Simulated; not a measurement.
Candidates compared on computed values. An acoustic mirror alternates quarter-wave layers of high and low impedance; the larger the ratio, the fewer layers.

The yardstick is bcc W. Each row is paired with the reference. Frequency 5 GHz, 3 pairs, polycrystalline averages.

Computed with a plane-wave PAW program. density: r²SCAN, relaxed cell; longitudinal speed: r²SCAN, elastic tensor, Hill average.

Model phases, started by placing the elements on a structure type or from a typed cell, with no claim that they are known: 4H-BN. Runs started from generated or typed cells of the structure named: bcc W; ScAl3. Over 15 meV/atom above the lowest phase of their formula at hand: 4H-BN (68 meV/atom, r²SCAN; the lowest phase is layered BN, run without a dispersion term, so this gap is no safe measure of stability). Magnetic states: Ni3Al ferromagnetic, as set for this run. Functionals of the SCAN family are commonly reported to give itinerant 3d magnets too large moments and volumes. Spin–orbit coupling is left out unless named.

The figures follow from the printed values by these rules: Z = ρ v_l; layer = v_l/4f; ratio = larger Z over smaller Z; isolation ≈ 20 × 3 × log₁₀(ratio), up to a constant set by the substrate.

| crystal | density (g/cm³) | v_l (km/s) | impedance (MRayl) | quarter wave (nm) | impedance ratio | isolation (dB) |
|---|---|---|---|---|---|---|
| TiPt3 (Cu3Au type) | 17.44 | 4.88 | [?] | [?] | [?] | [?] |
| Ni3Al (Cu3Au type) | 7.69 | 6.60 | [?] | [?] | [?] | [?] |
| 4H-BN | 3.50 | 16.31 | 57.09 | 816 | 1.776 | 15 |
| bcc W, reference | 19.20 | 5.28 | 101.38 | 264 | 1.000 | 0 |
| ScAl3 (Cu3Au type) | 3.07 | 8.09 | [?] | [?] | [?] | [?] |

Question: What belongs in the gaps?

Answer: 
- ScAl3: Z = 3.07 × 8.09 = 24.84 MRayl; quarter wave: 8.09 km/s/(4 × 5 GHz) = 405 nm; impedance ratio: larger of 24.84/101.38 and its inverse = 4.081; isolation: 20 × 3 × log₁₀(4.081) = 37 dB.
- TiPt3: Z = 17.44 × 4.88 = 85.11 MRayl; quarter wave: 4.88 km/s/(4 × 5 GHz) = 244 nm; impedance ratio: larger of 85.11/101.38 and its inverse = 1.191; isolation: 20 × 3 × log₁₀(1.191) = 5 dB.
- Ni3Al: Z = 7.69 × 6.60 = 50.75 MRayl; quarter wave: 6.60 km/s/(4 × 5 GHz) = 330 nm; impedance ratio: larger of 50.75/101.38 and its inverse = 1.998; isolation: 20 × 3 × log₁₀(1.998) = 18 dB.

By impedance ratio (highest first): ScAl3 (4.081 ± 0.13), Ni3Al (1.998 ± 0.063), 4H-BN (1.776 ± 0.056), TiPt3 (1.191 ± 0.038). The ± follows from allowances picked for this note (density 1 %, longitudinal speed 3 %), carried to first order and added in quadrature, each row's own inputs moving alone; ≈ joins neighbours closer than their two ± added in quadrature.

Sputtered films are textured or amorphous and softer than these crystals; shear waves need a mirror of their own. Where several phases of a formula are at hand, those over 0.1 eV/atom above the lowest were not drawn (by r²SCAN where it compared them, else by the largest value; a layered or molecular lowest phase counts only with a dispersion term); other phases could lie lower still. Rows are a sample by related chemistry or structure, familiar materials first, kept where one row at least reaches a ratio of 2.5. Limits of the draw: impedance over 8 MRayl; for moduli and speeds, an anisotropy index under 2.5, no layered crystals; no unfamiliar magnets, and cubic perovskites only if shown or known to be stable. As a rule kept out of such tables: 4f compounds, open-shell compounds run without a Hubbard term, cells found unstable in the tests at hand, cells close to a higher symmetry, and runs set to a pressure or over 12 % in volume from the crystal's fullest run.
